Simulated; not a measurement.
W₂ZrC₂O₂:
```yaml
crystal:
  lattice:
    - [3.00429, 0.00000, 0.00000]
    - [-1.50214, 2.60179, 0.00000]
    - [0.00000, 0.00000, 42.00000]
  atoms:
    - { symbol: O, position: [0.66667, 0.33333, 0.40718] }
    - { symbol: W, position: [0.33333, 0.66667, 0.43533] }
    - { symbol: C, position: [0.66667, 0.33333, 0.46532] }
    - { symbol: Zr, position: [0.00000, 0.00000, 0.50000] }
    - { symbol: C, position: [0.33333, 0.66667, 0.53468] }
    - { symbol: W, position: [0.66667, 0.33333, 0.56467] }
    - { symbol: O, position: [0.33333, 0.66667, 0.59282] }
```
The layer is periodic in x and y and isolated along z.

Relaxed with r²SCAN+D4.

Q: All from the unnamed program at the r²SCAN+D4 level (PAW), unless another level is named. Give the electronic character.

A: no gap, with almost no states at the Fermi level.

Q: Give the gap with spin–orbit coupling.

A: about 0.17 eV on the mesh and path.

Q: Next, the work function?

A: 6.38 eV.

Space group P-3m1 (ordered double-metal MXene-type). The layer was typed in or built on a layer type; whether it exists free-standing was not checked. The r²SCAN+D4 relaxation kept the symmetry of its start; its stability against distortions is not shown here. No spin polarisation was allowed. No Hubbard U is applied. A small band overlap can be real or an error of a semilocal functional. Spin–orbit coupling is left out wherever it is not named.

Potentials: the later of the program's two PAW sets.
